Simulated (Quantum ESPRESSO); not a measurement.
## Al6MgGaSP7 (finding a planted mistake in a log)

Simulated, not a measurement. The program is pw.x of Quantum ESPRESSO 7.5 (plane-wave density functional theory). The cell is made up: 16 atoms on a doubled zincblende/diamond lattice, with randomly drawn elements, strain and displacements, not relaxed. PseudoDojo standard norm-conserving files (v0.5 for PBE, v0.4.1 for LDA and PBEsol) set the functional; there is no spin polarisation, spin-orbit coupling or dispersion term, and the masses in the input are unused placeholders.

Intended input:

```
&control calculation='scf', pseudo_dir='./dojo.nc.sr.pbe.v0_5.standard.upf', outdir='./o', disk_io='low', tprnfor=.true., tstress=.true. /
&system ibrav=0, nat=16, ntyp=5, nbnd=47, ecutwfc=84.00895049, nosym=.true., tot_charge=0,
 occupations='smearing', smearing='fd', degauss=0.0018374661
/
&electrons conv_thr=7.350e-09, electron_maxstep=60, /
ATOMIC_SPECIES
Al 1.0 Al.upf
Ga 1.0 Ga.upf
Mg 1.0 Mg.upf
P 1.0 P.upf
S 1.0 S.upf
CELL_PARAMETERS angstrom
5.6664 -0.063 0.0419
-0.063 5.5874 0.0549
0.0838 0.1098 11.1476
ATOMIC_POSITIONS angstrom
Al -0.0103 0.0084 0.0182
Al -0.0236 2.7669 2.8231
Mg 2.8646 -0.0678 2.8319
Al 2.7622 2.7118 -0.0112
Al 0.0546 0.0474 5.5192
Ga 0.0602 2.9488 8.3701
Al 2.9342 0.0463 8.3402
Al 2.8245 2.8356 5.5605
S 1.3716 1.3988 1.3447
P 1.3573 4.2627 4.1337
P 4.3267 1.3916 4.2727
P 4.2367 4.1546 1.4745
P 1.4245 1.4446 6.965
P 1.5037 4.2567 9.822
P 4.2931 1.4436 9.8256
P 4.2717 4.158 6.9984
K_POINTS automatic
4 4 2 1 1 1
```

The log is shortened where brackets say so; the opening notice, blank lines, dates and the lines on written files are dropped, and the path of the files is cut. It prints rydbergs, bohrs and kilobars, and counts compression as positive stress. Where no state is partly filled, the Fermi energy that it prints is only some level between the filled and the empty states on the mesh, and need not lie in the true gap.

Log of the intended run:

```
     Program PWSCF v.7.5
     Parallel version (MPI & OpenMP), running on       4 processor cores
     Number of MPI processes:                 4
     Threads/MPI process:                     1
     [start-up lines left out]
     bravais-lattice index     =            0
     lattice parameter (alat)  =      10.7089  a.u.
     unit-cell volume          =    2381.0780 (a.u.)^3
     number of atoms/cell      =           16
     number of atomic types    =            5
     number of electrons       =        82.00
     number of Kohn-Sham states=           47
     kinetic-energy cutoff     =      84.0090  Ry
     charge density cutoff     =     336.0358  Ry
     scf convergence threshold =      7.3E-09
     mixing beta               =       0.7000
     number of iterations used =            8  plain     mixing
     Exchange-correlation= PBE
                           (   1   4   3   4   0   0   0)
     [axes and pseudopotential details left out]
   Cartesian axes
     site n.     atom                  positions (alat units)
         1        Al     tau(   1) = (  -0.0018176   0.0014823   0.0032116  )
         2        Al     tau(   2) = (  -0.0041645   0.4882559   0.4981732  )
         3        Mg     tau(   3) = (   0.5054964  -0.0119642   0.4997260  )
         4        Al     tau(   4) = (   0.4874265   0.4785328  -0.0019764  )
         5        Al     tau(   5) = (   0.0096349   0.0083644   0.9739355  )
         6        Ga     tau(   6) = (   0.0106231   0.5203546   1.4770143  )
         7        Al     tau(   7) = (   0.5177782   0.0081702   1.4717381  )
         8        Al     tau(   8) = (   0.4984202   0.5003789   0.9812234  )
         9        S      tau(   9) = (   0.2420369   0.2468367   0.2372900  )
        10        P      tau(  10) = (   0.2395135   0.7522095   0.7294458  )
        11        P      tau(  11) = (   0.7635032   0.2455661   0.7539742  )
        12        P      tau(  12) = (   0.7476215   0.7331339   0.2601949  )
        13        P      tau(  13) = (   0.2513718   0.2549187   1.2290659  )
        14        P      tau(  14) = (   0.2653477   0.7511507   1.7332212  )
        15        P      tau(  15) = (   0.7575740   0.2547422   1.7338565  )
        16        P      tau(  16) = (   0.7537977   0.7337338   1.2349598  )
     number of k points=    16  Fermi-Dirac smearing, width (Ry)=  0.0018
                       cart. coord. in units 2pi/alat
        k(    1) = (   0.1254993   0.1269666   0.1248940), wk =   0.1250000
        k(    2) = (   0.1274070   0.1294859  -0.1293212), wk =   0.1250000
     [further k points left out]
     Dense  grid:   247781 G-vectors     FFT dimensions: (  64,  64, 125)
     Estimated max dynamical RAM per process >     507.56 MB
     Estimated total dynamical RAM >       1.81 GB
     Initial potential from superposition of free atoms
     starting charge      81.9808, renormalised to      82.0000
     Starting wfcs are   70 randomized atomic wfcs
     total cpu time spent up to now is        4.5 secs
     per-process dynamical memory:   355.5 Mb
     Self-consistent Calculation
     iteration #  1     ecut=    84.01 Ry     beta= 0.70
     Davidson diagonalization with overlap
     ethr =  1.00E-02,  avg # of iterations =  4.0
     total cpu time spent up to now is       12.8 secs
     total energy              =    -418.93265278 Ry
     estimated scf accuracy    <       0.82908303 Ry
     iteration #  2     ecut=    84.01 Ry     beta= 0.70
     Davidson diagonalization with overlap
     ethr =  1.01E-03,  avg # of iterations =  5.0
     total cpu time spent up to now is       20.7 secs
     total energy              =    -419.10609902 Ry
     estimated scf accuracy    <       0.34724026 Ry
     [iterations 3 to 12 left out]
     iteration # 13     ecut=    84.01 Ry     beta= 0.70
     Davidson diagonalization with overlap
     ethr =  1.07E-11,  avg # of iterations =  4.9
     total cpu time spent up to now is      111.2 secs
     total energy              =    -419.20933064 Ry
     estimated scf accuracy    <       0.00000002 Ry
     iteration # 14     ecut=    84.01 Ry     beta= 0.70
     Davidson diagonalization with overlap
     ethr =  1.07E-11,  avg # of iterations =  2.0
     total cpu time spent up to now is      117.7 secs
     End of self-consistent calculation
     [lines on levels left out]
     the Fermi energy is     5.4471 ev
!    total energy              =    -419.20933064 Ry
     estimated scf accuracy    <          1.7E-09 Ry
     smearing contrib. (-TS)   =      -0.00000000 Ry
     internal energy E=F+TS    =    -419.20933064 Ry
     The total energy is F=E-TS. E is the sum of the following terms:
     one-electron contribution =    -215.09110393 Ry
     hartree contribution      =     140.01394081 Ry
     xc contribution           =    -105.51892454 Ry
     ewald contribution        =    -238.61324297 Ry
     convergence has been achieved in  14 iterations
     Forces acting on atoms (cartesian axes, Ry/au):
     atom    1 type  1   force =    -0.00765683   -0.02016209   -0.02272334
     atom    2 type  1   force =    -0.00735202    0.03267032    0.00269734
     atom    3 type  3   force =     0.03339807    0.04063702   -0.01804340
     atom    4 type  1   force =     0.03509472    0.02640032    0.01117848
     atom    5 type  1   force =     0.00058066   -0.00572786    0.00771061
     atom    6 type  2   force =    -0.00384744   -0.01650768   -0.00002523
     atom    7 type  1   force =     0.00466715    0.00137572   -0.00948802
     atom    8 type  1   force =     0.00044309    0.00199201   -0.00628257
     atom    9 type  5   force =    -0.00792307    0.00716022    0.00446198
     atom   10 type  4   force =    -0.03125867   -0.05893474    0.04856856
     atom   11 type  4   force =    -0.01439195    0.00755324   -0.00066596
     atom   12 type  4   force =     0.00899537   -0.04536911   -0.02603301
     atom   13 type  4   force =     0.01358724   -0.00584459    0.01036117
     atom   14 type  4   force =    -0.01988822    0.01921145    0.00032211
     atom   15 type  4   force =     0.00784581   -0.00752572   -0.00838626
     atom   16 type  4   force =    -0.01229390    0.02307149    0.00634755
     Total force =     0.140788     Total SCF correction =     0.000137
     Computing stress (Cartesian axis) and pressure
          total   stress  (Ry/bohr**3)                   (kbar)     P=      -26.04
  -0.00020077   0.00011746  -0.00010089          -29.53       17.28      -14.84
   0.00011746  -0.00017097  -0.00009992           17.28      -25.15      -14.70
  -0.00010089  -0.00009992  -0.00015937          -14.84      -14.70      -23.44
     init_run     :      4.29s CPU      4.43s WALL (       1 calls)
     electrons    :    112.48s CPU    113.19s WALL (       1 calls)
     forces       :      1.60s CPU      1.63s WALL (       1 calls)
     stress       :      4.74s CPU      4.86s WALL (       1 calls)
     [timing details left out]
     PWSCF        :   2m 3.23s CPU   2m 4.31s WALL
     JOB DONE.
```

A second run was made from an input with one planted mistake. Its log:

```
     Program PWSCF v.7.5
     Parallel version (MPI & OpenMP), running on       4 processor cores
     Number of MPI processes:                 4
     Threads/MPI process:                     1
     [start-up lines left out]
     bravais-lattice index     =            0
     lattice parameter (alat)  =      10.8009  a.u.
     unit-cell volume          =    2443.0543 (a.u.)^3
     number of atoms/cell      =           16
     number of atomic types    =            5
     number of electrons       =        82.00
     number of Kohn-Sham states=           47
     kinetic-energy cutoff     =      84.0090  Ry
     charge density cutoff     =     336.0358  Ry
     scf convergence threshold =      7.3E-09
     mixing beta               =       0.7000
     number of iterations used =            8  plain     mixing
     Exchange-correlation= PBE
                           (   1   4   3   4   0   0   0)
     [axes and pseudopotential details left out]
   Cartesian axes
     site n.     atom                  positions (alat units)
         1        Al     tau(   1) = (  -0.0018196   0.0014872   0.0032193  )
         2        Al     tau(   2) = (  -0.0041640   0.4882594   0.4981796  )
         3        Mg     tau(   3) = (   0.5054929  -0.0119672   0.4997367  )
         4        Al     tau(   4) = (   0.4874371   0.4785317  -0.0019770  )
         5        Al     tau(   5) = (   0.0096403   0.0083631   0.9739469  )
         6        Ga     tau(   6) = (   0.0106200   0.5203645   1.4770254  )
         7        Al     tau(   7) = (   0.5177751   0.0081706   1.4717416  )
         8        Al     tau(   8) = (   0.4984246   0.5003841   0.9812252  )
         9        S      tau(   9) = (   0.2420389   0.2468328   0.2372975  )
        10        P      tau(  10) = (   0.2395195   0.7522208   0.7294410  )
        11        P      tau(  11) = (   0.7635057   0.2455731   0.7539704  )
        12        P      tau(  12) = (   0.7476193   0.7331327   0.2601997  )
        13        P      tau(  13) = (   0.2513818   0.2549160   1.2290728  )
        14        P      tau(  14) = (   0.2653435   0.7511535   1.7332360  )
        15        P      tau(  15) = (   0.7575745   0.2547410   1.7338659  )
        16        P      tau(  16) = (   0.7537954   0.7337450   1.2349689  )
     number of k points=    16  Fermi-Dirac smearing, width (Ry)=  0.0018
                       cart. coord. in units 2pi/alat
        k(    1) = (   0.1254974   0.1269632   0.1248938), wk =   0.1250000
        k(    2) = (   0.1274070   0.1294838  -0.1293193), wk =   0.1250000
     [further k points left out]
     Dense  grid:   254045 G-vectors     FFT dimensions: (  64,  64, 125)
     Estimated max dynamical RAM per process >     519.55 MB
     Estimated total dynamical RAM >       1.85 GB
     Initial potential from superposition of free atoms
     starting charge      81.9808, renormalised to      82.0000
     Starting wfcs are   70 randomized atomic wfcs
     total cpu time spent up to now is        4.4 secs
     per-process dynamical memory:   371.2 Mb
     Self-consistent Calculation
     iteration #  1     ecut=    84.01 Ry     beta= 0.70
     Davidson diagonalization with overlap
     ethr =  1.00E-02,  avg # of iterations =  4.0
     total cpu time spent up to now is       12.0 secs
     total energy              =    -418.91156934 Ry
     estimated scf accuracy    <       0.82336022 Ry
     iteration #  2     ecut=    84.01 Ry     beta= 0.70
     Davidson diagonalization with overlap
     ethr =  1.00E-03,  avg # of iterations =  4.7
     total cpu time spent up to now is       19.9 secs
     total energy              =    -419.08997266 Ry
     estimated scf accuracy    <       0.35957213 Ry
     [iterations 3 to 12 left out]
     iteration # 13     ecut=    84.01 Ry     beta= 0.70
     Davidson diagonalization with overlap
     ethr =  1.24E-11,  avg # of iterations =  4.2
     total cpu time spent up to now is      110.1 secs
     total energy              =    -419.19499088 Ry
     estimated scf accuracy    <       0.00000001 Ry
     iteration # 14     ecut=    84.01 Ry     beta= 0.70
     Davidson diagonalization with overlap
     ethr =  1.24E-11,  avg # of iterations =  2.0
     total cpu time spent up to now is      116.6 secs
     End of self-consistent calculation
     [lines on levels left out]
     the Fermi energy is     5.7660 ev
!    total energy              =    -419.19499088 Ry
     estimated scf accuracy    <          2.0E-09 Ry
     smearing contrib. (-TS)   =      -0.00000000 Ry
     internal energy E=F+TS    =    -419.19499088 Ry
     The total energy is F=E-TS. E is the sum of the following terms:
     one-electron contribution =    -218.09880119 Ry
     hartree contribution      =     140.80827177 Ry
     xc contribution           =    -105.32641131 Ry
     ewald contribution        =    -236.57805015 Ry
     convergence has been achieved in  14 iterations
     Forces acting on atoms (cartesian axes, Ry/au):
     atom    1 type  1   force =    -0.00857948   -0.01994213   -0.02107735
     atom    2 type  1   force =    -0.00850297    0.03219086    0.00436660
     atom    3 type  3   force =     0.03186141    0.03709156   -0.01603462
     atom    4 type  1   force =     0.03341848    0.02532899    0.00977697
     atom    5 type  1   force =    -0.00015382   -0.00519961    0.00717676
     atom    6 type  2   force =    -0.00409712   -0.01583330   -0.00022972
     atom    7 type  1   force =     0.00408485    0.00079312   -0.00829807
     atom    8 type  1   force =     0.00072383    0.00134163   -0.00511710
     atom    9 type  5   force =    -0.00805319    0.00760249    0.00238898
     atom   10 type  4   force =    -0.02949485   -0.05637775    0.04643859
     atom   11 type  4   force =    -0.01219894    0.00775531   -0.00119544
     atom   12 type  4   force =     0.00984630   -0.04301089   -0.02538959
     atom   13 type  4   force =     0.01386774   -0.00559306    0.00903408
     atom   14 type  4   force =    -0.01829539    0.01810546    0.00001295
     atom   15 type  4   force =     0.00699808   -0.00722502   -0.00765629
     atom   16 type  4   force =    -0.01142494    0.02297233    0.00580324
     Total force =     0.134017     Total SCF correction =     0.000149
     Computing stress (Cartesian axis) and pressure
          total   stress  (Ry/bohr**3)                   (kbar)     P=      -41.73
  -0.00030852   0.00011003  -0.00009344          -45.39       16.19      -13.75
   0.00011003  -0.00027736  -0.00009103           16.19      -40.80      -13.39
  -0.00009344  -0.00009103  -0.00026524          -13.75      -13.39      -39.02
     init_run     :      4.17s CPU      4.32s WALL (       1 calls)
     electrons    :    111.51s CPU    112.24s WALL (       1 calls)
     forces       :      1.73s CPU      1.78s WALL (       1 calls)
     stress       :      4.76s CPU      4.92s WALL (       1 calls)
     [timing details left out]
     PWSCF        :   2m 2.24s CPU   2m 3.40s WALL
     JOB DONE.
```

Question: what was wrong in the second input?

Answer: the cell and the positions are scaled by a wrong factor. The input lines that differ, file-writing options aside:

```
- 5.6664 -0.063 0.0419
+ 5.7151 -0.0635 0.0423
- -0.063 5.5874 0.0549
+ -0.0635 5.6355 0.0554
- 0.0838 0.1098 11.1476
+ 0.0845 0.1107 11.2435
- Al -0.0103 0.0084 0.0182
+ Al -0.0104 0.0085 0.0184
- Al -0.0236 2.7669 2.8231
+ Al -0.0238 2.7907 2.8474
- Mg 2.8646 -0.0678 2.8319
+ Mg 2.8892 -0.0684 2.8563
- Al 2.7622 2.7118 -0.0112
+ Al 2.786 2.7351 -0.0113
- Al 0.0546 0.0474 5.5192
+ Al 0.0551 0.0478 5.5667
- Ga 0.0602 2.9488 8.3701
+ Ga 0.0607 2.9742 8.4421
- Al 2.9342 0.0463 8.3402
+ Al 2.9594 0.0467 8.4119
- Al 2.8245 2.8356 5.5605
+ Al 2.8488 2.86 5.6083
- S 1.3716 1.3988 1.3447
+ S 1.3834 1.4108 1.3563
- P 1.3573 4.2627 4.1337
+ P 1.369 4.2994 4.1692
- P 4.3267 1.3916 4.2727
+ P 4.3639 1.4036 4.3094
- P 4.2367 4.1546 1.4745
+ P 4.2731 4.1903 1.4872
- P 1.4245 1.4446 6.965
+ P 1.4368 1.457 7.0249
- P 1.5037 4.2567 9.822
+ P 1.5166 4.2933 9.9065
- P 4.2931 1.4436 9.8256
+ P 4.33 1.456 9.9101
- P 4.2717 4.158 6.9984
+ P 4.3084 4.1938 7.0586
```

```
                                            intended run  run with the mistake
                          free energy (eV)     -5703.634             -5703.438
                    smearing term -TS (eV)        0.0000                0.0000
                            pressure (GPa)         -2.60                 -4.17
            largest force component (eV/Å)         1.515                 1.450
largest change of a force component (eV/Å)                               0.091
                                iterations            14                    14
```

For scale, a rerun of the intended cell at a cutoff of 1437 eV and k mesh 6 x 6 x 4 moved values by no more than 0.009 eV in energy, 0.02 GPa in stress and 0.006 eV/Å in force.